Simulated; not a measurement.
**Profile along the Y–N line in YN (rock salt)**

YN (rock salt), conventional cell a = 4.8561 Å, b = 4.8561 Å, c = 4.8561 Å, α = 90.00°, β = 90.00°, γ = 90.00°. The calculation uses the primitive cell of 2 atoms, to which meshes and values per cell refer.

Fields along a shortest Y–N line of a {110} plane (2.43 Å), from Y to N, interpolated on the slice's grid (step about 0.2 Å). Method: PBEsol (plane waves to 420 eV, PAW, scalar-relativistic). k mesh 12×12×12. Near the nuclei the fields are pseudised (PAW); where an atom keeps semicore shells as valence, they peak there. The relaxation of YN began in Pnma and ended in this group. YN is run without spin polarisation. YN was relaxed with its symmetry unable to fall.

| distance from Y (Å) | valence electron density (e/Å³) | electron localisation function |
|---|---|---|
| 0.00 | 3.11 | x |
| 0.24 | 3.62 | x |
| 0.49 | 3.36 | x |
| 0.73 | 1.81 | 0.84 |
| 0.97 | 0.67 | 0.44 |
| 1.22 | 0.36 | 0.16 |
| 1.46 | 0.48 | 0.53 |
| 1.70 | 1.01 | 0.81 |
| 1.94 | 2.31 | x |
| 2.19 | 3.49 | x |
| 2.43 | 3.48 | x |

x: too close to a nucleus for the ELF to mean much.

Density on the Y–N line (2.43 Å) at its density minimum, 1.3 Å from Y: 0.35 e/Å³. ELF at that point: 0.2.
